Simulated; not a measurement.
CaSi2:
```cif
data_Ca2Si4
_chemical_formula_sum 'Ca2 Si4'
_space_group_name_H-M_alt 'P 1'
_space_group_IT_number 1
_cell_length_a 10.19996
_cell_length_b 10.19996
_cell_length_c 10.19996
_cell_angle_alpha 21.752
_cell_angle_beta 21.752
_cell_angle_gamma 21.752
loop_
_space_group_symop_operation_xyz
  'x, y, z'
loop_
_atom_site_label
_atom_site_type_symbol
_atom_site_fract_x
_atom_site_fract_y
_atom_site_fract_z
_atom_site_occupancy
Ca1 Ca 0.92022 0.92022 0.92022 1
Ca2 Ca 0.07978 0.07978 0.07978 1
Si1 Si 0.65310 0.65310 0.65310 1
Si2 Si 0.34690 0.34690 0.34690 1
Si3 Si 0.18285 0.18285 0.18285 1
Si4 Si 0.81715 0.81715 0.81715 1
```

Relaxed with plane-wave PAW PBEsol. Indices refer to the conventional cell of R-3m, a = 3.8491 Å, b = 3.8491 Å, c = 29.8648 Å, α = 90.00°, β = 90.00°, γ = 120.00°.

Task: Simulate the powder diffraction pattern (neutron, λ = 1.5401 Å; lines above 1 %) up to 2θ = 90°.

Result: Simulated powder pattern, neutron, λ = 1.5401 Å (kinematic, ideal powder, no thermal factors, coherent scattering alone; the 30 strongest lines at most, above 1 %, up to 2θ = 90°):

```json
[
 {"2θ (°)": "17.80", "d (Å)": "4.977", "I/Imax (%)": "6.8", "hkl": "(0006)"},
 {"2θ (°)": "26.88", "d (Å)": "3.313", "I/Imax (%)": "20", "hkl": "(1 0 -1 1)"},
 {"2θ (°)": "27.38", "d (Å)": "3.253", "I/Imax (%)": "4.4", "hkl": "(0 1 -1 2)"},
 {"2θ (°)": "29.31", "d (Å)": "3.044", "I/Imax (%)": "44", "hkl": "(1 0 -1 4)"},
 {"2θ (°)": "34.09", "d (Å)": "2.627", "I/Imax (%)": "84", "hkl": "(1 0 -1 7)"},
 {"2θ (°)": "36.05", "d (Å)": "2.489", "I/Imax (%)": "21", "hkl": "(0 0 0 12)"},
 {"2θ (°)": "36.08", "d (Å)": "2.486", "I/Imax (%)": "39", "hkl": "(0 1 -1 8)"},
 {"2θ (°)": "42.91", "d (Å)": "2.105", "I/Imax (%)": "59", "hkl": "(0 1 -1 11)"},
 {"2θ (°)": "47.17", "d (Å)": "1.925", "I/Imax (%)": "100", "hkl": "(1 1 -2 0)"},
 {"2θ (°)": "48.04", "d (Å)": "1.892", "I/Imax (%)": "3.7", "hkl": "(1 0 -1 13)"},
 {"2θ (°)": "50.81", "d (Å)": "1.795", "I/Imax (%)": "5.8", "hkl": "(1 1 -2 6)"},
 {"2θ (°)": "55.13", "d (Å)": "1.664", "I/Imax (%)": "5.4", "hkl": "(0 2 -2 1)"},
 {"2θ (°)": "55.31", "d (Å)": "1.659", "I/Imax (%)": "4.2", "hkl": "(0 0 0 18)"},
 {"2θ (°)": "56.51", "d (Å)": "1.627", "I/Imax (%)": "14", "hkl": "(0 2 -2 4)"},
 {"2θ (°)": "59.40", "d (Å)": "1.554", "I/Imax (%)": "5.4", "hkl": "(0 1 -1 17)"},
 {"2θ (°)": "59.47", "d (Å)": "1.552", "I/Imax (%)": "32", "hkl": "(0 2 -2 7)"},
 {"2θ (°)": "60.77", "d (Å)": "1.522", "I/Imax (%)": "52", "hkl": "(1 1 -2 12)"},
 {"2θ (°)": "60.79", "d (Å)": "1.522", "I/Imax (%)": "16", "hkl": "(2 0 -2 8)"},
 {"2θ (°)": "65.59", "d (Å)": "1.422", "I/Imax (%)": "53", "hkl": "(1 0 -1 19)"},
 {"2θ (°)": "65.66", "d (Å)": "1.420", "I/Imax (%)": "30", "hkl": "(2 0 -2 11)"},
 {"2θ (°)": "67.63", "d (Å)": "1.384", "I/Imax (%)": "4.4", "hkl": "(1 1 -2 15)"},
 {"2θ (°)": "75.43", "d (Å)": "1.259", "I/Imax (%)": "7.0", "hkl": "(2 1 -3 1)"},
 {"2θ (°)": "75.58", "d (Å)": "1.257", "I/Imax (%)": "16", "hkl": "(1 1 -2 18)"},
 {"2θ (°)": "76.61", "d (Å)": "1.242", "I/Imax (%)": "18", "hkl": "(2 1 -3 4)"},
 {"2θ (°)": "79.06", "d (Å)": "1.210", "I/Imax (%)": "16", "hkl": "(0 1 -1 23)"},
 {"2θ (°)": "79.18", "d (Å)": "1.208", "I/Imax (%)": "44", "hkl": "(2 1 -3 7)"},
 {"2θ (°)": "80.34", "d (Å)": "1.194", "I/Imax (%)": "23", "hkl": "(1 2 -3 8)"},
 {"2θ (°)": "84.66", "d (Å)": "1.144", "I/Imax (%)": "39", "hkl": "(0 2 -2 19)"},
 {"2θ (°)": "84.72", "d (Å)": "1.143", "I/Imax (%)": "44", "hkl": "(1 2 -3 11)"},
 {"2θ (°)": "87.74", "d (Å)": "1.111", "I/Imax (%)": "42", "hkl": "(3 0 -3 0)"}
]
```

The workflow started from a Materials Project entry (that database holds measured and hypothetical structures alike); the Crystallography Open Database copy checked does not list it. COD files the formula under space group No. 164, so this cell is another polymorph or a model. Whether it is the stable phase at ambient conditions was not checked. The PBEsol relaxation kept the symmetry of its start; of distortions, only those at the zone centre were tested.

Potentials: the later of the program's two PAW sets.
